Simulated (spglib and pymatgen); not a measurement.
# Mg₂H₆Os: one structure

A powder of Mg$_{2}$H$_{6}$Os is cubic.

Simulated powder pattern, Fe Kα, λ = 1.93735 Å (kinematic, ideal powder, no thermal factors, no anomalous dispersion; the 18 strongest lines at most, above 1 %, up to 2θ = 90°):

| 2θ (°) | I/Imax (%) |
|---|---|
| 29.29 | 100 |
| 33.95 | 29 |
| 48.78 | 63 |
| 57.92 | 50 |
| 60.76 | 7.0 |
| 71.46 | 12 |
| 79.04 | 22 |
| 81.52 | 12 |

Question: Assign Miller indices and find the cell.

Answer: With 1/d² = (h² + k² + l²)/a², the values of sin²θ stand in the ratios 3 : 4 : 8 : 11 : 12 : 16 : 19 : 20. Centring F, a = b = c = 6.6353 Å, α = β = γ = 90.00°. Lines: 29.29° (111), 33.95° (200), 48.78° (220), 57.92° (311), 60.76° (222), 71.46° (400), 79.04° (331), 81.52° (420). The structure behind the pattern has space group Fm-3m (No. 225); the lines alone need not fix it.

The structure is the DFT-relaxed one (GGA, GGA+U or r2SCAN) of Materials Project entry mp-643002. Analysis: spglib and pymatgen, 0.01 Å.
